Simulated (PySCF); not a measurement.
A molecule has these computed properties:

* **dipole moment (PBE/def2-TZVP, PySCF; gas phase, geometry B3LYP-D3(BJ)/def2-SVP)**: 3.42 D
* **dipole moment (ωB97X/def2-TZVP, PySCF; gas phase, geometry B3LYP-D3(BJ)/def2-SVP)**: 3.77 D
* **orbital gap (PBE/def2-TZVP, PySCF; gas phase, geometry B3LYP-D3(BJ)/def2-SVP)**: 4.80 eV
* **orbital gap (ωB97X/def2-TZVP, PySCF; gas phase, geometry B3LYP-D3(BJ)/def2-SVP)**: 11.39 eV
* **highest occupied level (PBE/def2-TZVP, PySCF; gas phase, geometry B3LYP-D3(BJ)/def2-SVP)**: -5.03 eV
* **highest occupied level (ωB97X/def2-TZVP, PySCF; gas phase, geometry B3LYP-D3(BJ)/def2-SVP)**: -8.62 eV
* **mean static polarisability (PBE/def2-TZVP, PySCF; gas phase, geometry B3LYP-D3(BJ)/def2-SVP)**: 64.8 bohr³
* **mean static polarisability (ωB97X/def2-TZVP, PySCF; gas phase, geometry B3LYP-D3(BJ)/def2-SVP)**: 62.2 bohr³

### Question
To which candidate do these values belong?
A) C3H6BFO (SMILES C=CB(F)CO)
B) C2H6F2Si (SMILES C[SiH2]C(F)F)
C) C5H7FO (SMILES C[C@H]1CO/C1=C\F)
D) C2H7ClGe (SMILES C[CH2][GeH2][Cl])

### Answer
C, C5H7FO (SMILES C[C@H]1CO/C1=C\F). The others differ: C3H6BFO (SMILES C=CB(F)CO) has orbital gap 3.34 eV (PBE/def2-TZVP, PySCF; gas phase, geometry ωB97X-D3(BJ)/def2-SVP) and highest occupied level -5.98 eV (PBE/def2-TZVP, PySCF; gas phase, geometry ωB97X-D3(BJ)/def2-SVP); C2H6F2Si (SMILES C[SiH2]C(F)F) has highest occupied level -6.92 eV (PBE/def2-TZVP, PySCF) and orbital gap 6.59 eV (PBE/def2-TZVP, PySCF); C2H7ClGe (SMILES C[CH2][GeH2][Cl]) has highest occupied level -6.98 eV (PBE/def2-TZVP, PySCF; gas phase, geometry PBE0-D3(BJ)/def2-SVP) and orbital gap 6.13 eV (PBE/def2-TZVP, PySCF; gas phase, geometry PBE0-D3(BJ)/def2-SVP).
